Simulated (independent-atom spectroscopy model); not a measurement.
# SrDy₂O₄: ion backscattering

Material: SrDy₂O₄, density 7.754 g/cm³ (from a DFT-relaxed cell). Simulated ion backscattering from a thin film (Rutherford cross sections with L'Ecuyer screening, mean atomic weights, no energy loss or resonances); ideal resolution, and atoms about as light as the ion give no peak.

Conditions: 3 MeV ⁷Li ions, scattering angle 170°.

```tsv
energy (keV)	assignment	relative intensity	kinematic factor	cross section (b/sr)
463	O	2.0	0.1544	0.0552
2182	Sr	16.5	0.7272	1.86
2527	Dy	100.0	0.8424	5.63
```

Q: How do the shares of the listed intensity compare with the atomic fractions?

A: Dy: 84.4 % of the intensity, 28.6 % of the atoms; Sr: 14.0 % of the intensity, 14.3 % of the atoms; O: 1.7 % of the intensity, 57.1 % of the atoms. The Rutherford cross section grows roughly as Z².
